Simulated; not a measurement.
Ru3C, a known structure type with other elements, at an estimated volume

```xyz
8
Lattice="4.8251 0.0000 0.0000 -2.4125 4.1787 0.0000 -2.4125 1.3929 4.5640" Properties=species:S:1:pos:R:3 pbc="T T T"
Ru   -0.8043    4.1787    3.4230
Ru   -0.8041    1.3927    3.4230
Ru    1.6084    2.7859    3.4230
Ru    0.8043    1.3929    1.1410
Ru    0.8041    4.1788    1.1410
Ru   -1.6084    2.7856    1.1410
C     0.0000    0.0000    0.0000
C     0.0000    2.7858    2.2820
```

Single point with PBE, no spin polarisation. Cutoff 420 eV, PAW datasets, 7×7×7 Γ-centred k mesh, gaussian filling (width 0.0192 eV).

**Question.** Describe some of the short contacts.

**Answer.** Ru–C at 1.97 Å: least valence density 0.96 e/Å³ and ELF 0.43 there. Both are smooth PAW fields, read partly inside the augmentation spheres.

**Question.** Metal or insulator?

**Answer.** It is a metal, with about 8.4 states/eV a cell as the mean within 0.25 eV of the Fermi level, mostly Ru d (94 %).

**Question.** Is it stable against the elements?

**Answer.** 0.39 eV an atom against the elements' usual phases (free molecules for gases, crystals otherwise, with no correction for O₂ or N₂), so at this geometry it isn't bound against them. Relaxing would lower it.

**Question.** Where is the largest force?

**Answer.** The largest is on Ru1 (and as large on other atoms): 1.28 eV/Å, components (-1.28, 0.00, 0.00). It makes 114° with the line to a nearest neighbour, C7 at 1.97 Å.

**Question.** Is the cell too large or too small?

**Answer.** The pressure is 24.1 GPa (compression positive), so with the atoms held at these fractions the cell would first expand; the forces are large, so a full relaxation may end otherwise. The principal stresses 20.5, 20.5, 31.2 GPa differ, so its shape would change too.

Origin: a known structure type with other elements, at an estimated volume, so it need not be a known compound. Caveats: many states at the Fermi level without spin polarisation, so a magnetic state may lie lower; atoms or cell far from equilibrium.

Cost: the run behind this (8 atoms in its input) needed 94 s of wall time on one thread (processor not recorded). The program was a development build.
